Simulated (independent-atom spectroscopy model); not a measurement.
Calculated: angle-resolved photoelectron peak ratio of a uniform film on a substrate, with effective attenuation lengths from TPP-2M inelastic mean free paths (nominal band gaps) corrected for elastic scattering by the single-scattering albedo, Dirac-Hartree-Slater cross sections, magic-angle geometry in the dipole approximation. Angles are from the surface normal. Film CdTe (5.76 g/cm³) on MgO (3.58 g/cm³), photon energy 1486.7 eV, peaks Te 3d5/2 (film) and Mg 1s (substrate).

Attenuation lengths: 1.54 nm for the film peak in the film, 0.523 nm for the substrate peak in the film and 0.545 nm in the substrate.

Problem. The model is R = R∞·[1 − exp(−d/(L_f cos θ))]/exp(−d/(L_s cos θ)), with L_f and L_s the lengths of the film and substrate peaks in the film, and R∞ = 1.180 the ratio of the two bulk signals. How thick is the film?

| emission angle (°) | film/substrate ratio |
| --- | --- |
| 0 | 91.5 |
| 10 | 98.8 |
| 20 | 126 |
| 30 | 197 |

Solution. d = 2.4 nm. At normal emission 1 − exp(−d/L_f) = 0.790 and exp(−d/L_s) = 0.0102, which gives R ≈ 91.5.
